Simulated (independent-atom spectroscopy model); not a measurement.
## CuH₃NCl: X-ray fluorescence

Material: CuH₃NCl, density 2.642 g/cm³ (from a DFT-relaxed cell). Simulated primary fluorescence of a thick homogeneous sample (Sherman equation, xraylib cascade cross sections); no secondary enhancement or detector response. Only a fixed set of main lines is modelled (Kα, Kβ; from Sc Lℓ, Lη, Lα, Lβ1-4,6,15, Lγ1-3; from Gd Mα and Mβ, which are rough), and Siegbahn partners within 80 eV are merged at their weighted mean. Lines under 1 keV or 0.3 % are left out.

Input settings:

```yaml
task: "xrf"
elements: ["Cu", "H", "N", "Cl"]
counts: [1, 3, 1, 1]
density: 2.642   # g/cm^3
photon_energy: 22.163   # keV
incidence_angle: 45   # deg
take_off_angle: 45   # deg
```

Conditions: 22.163 keV photons, incidence 45°, take-off 45° from the surface.

| energy (keV) | assignment | relative intensity | depth (μm) |
| --- | --- | --- | --- |
| 2.622 | Cl Kα1,2 | 0.32 | 3.9 |
| 8.041 | Cu Kα1,2 | 100.0 | 35 |
| 8.905 | Cu Kβ1,3 | 16.7 | 43 |

The depth is the 1/e sampling depth of each line in this geometry.

No peak is listed for H, N: its lines are not excited, lie outside the range or fall under the cut.
